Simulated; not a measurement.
# BaCd3 in the AuCu3-type structure

Method: PBE, scalar-relativistic; no spin polarisation; PAW, 420 eV, 8×8×8 k-mesh, Gaussian smearing of 0.05 eV; PAW files: the program's generated set soft_2.

```
Ba Cd
1.0
     5.06540    0.00000    0.00000
     0.00000    5.06540    0.00000
     0.00000    0.00000    5.06540
Ba Cd
1 3
Direct
  0.00000 0.00000 0.00000
  0.00000 0.50000 0.50000
  0.50000 0.50000 0.00000
  0.50000 0.00000 0.50000
```

The structure was built from a prototype; whether the compound forms in it isn't claimed.

The cell above was scaled in volume, its shape and atoms being fixed by the lattice's symmetry. Energies are counted from the cell above.

The cell is relaxed to zero pressure at this level.

```tsv
V (Å³/atom)	ΔE (meV/atom)	P from the stress (GPa)
30.705	7.70	1.42
31.193	3.97	1.00
31.842	0.95	0.47
32.492	0.00	-0.01
33.142	0.88	-0.43
33.792	3.39	-0.80
34.767	9.78	-1.29
35.742	18.84	-1.69
```

Task: Do the energies and the pressures agree? Compare −ΔE/ΔV between neighbouring points (1 meV/Å³ = 0.1602 GPa) with the mean of their pressures.

Result: 
```tsv
interval (Å³/atom)	−ΔE/ΔV (GPa)	mean P (GPa)
30.71 to 31.19	1.2	1.2
31.19 to 31.84	0.7	0.7
31.84 to 32.49	0.2	0.2
32.49 to 33.14	-0.2	-0.2
33.14 to 33.79	-0.6	-0.6
33.79 to 34.77	-1.0	-1.0
34.77 to 35.74	-1.5	-1.5
```
They differ by 0.02 GPa at most.

Task: What do the two routes give for V0, B0 and B0′?

Result: A third-order Birch–Murnaghan fit of the energies: V0 = 32.49 Å³/atom, B0 = 22 GPa, B0′ = 5.0. A polynomial of P in ln V, with B = −dP/d ln V at P = 0: V0 = 32.49 Å³/atom, B0 = 22 GPa, B0′ = 4.5. B0′ isn't converged to its last digit.

B0·V0 = 22.5 GPa × 32.49 Å³ = 4.56 eV/atom sets the scale: near the minimum ΔE ≈ ½ B0 V0 x², with x = V/V0 − 1, and a pressure of 0.22 GPa squeezes the volume by about 1 %. At the ends of the curve: x = −5.5 % predicts 6.9 meV/atom and the run gives 7.7; x = +10.0 % predicts 22.8 meV/atom and the run gives 18.8. Compression costs more and expansion less than the parabola says, since the crystal stiffens as it shrinks; B0′ measures that.

These numbers lack spin–orbit coupling. The run is a metal.

Cost: 8 of the runs behind this (PBE single point; inputs of 4 atoms) needed 2.5 to 16 s of wall time each (median 2.8 s), on 2 threads of Intel Xeon 6975P-C (Granite Rapids). Launch command: `dft run input.yaml --threads 2 --pin off --max-ram 2662MiB --backend cpu --events-out ev --progress --plain --runs-dir out`. The hosts were shared, so the times are rough. The program was a development build.
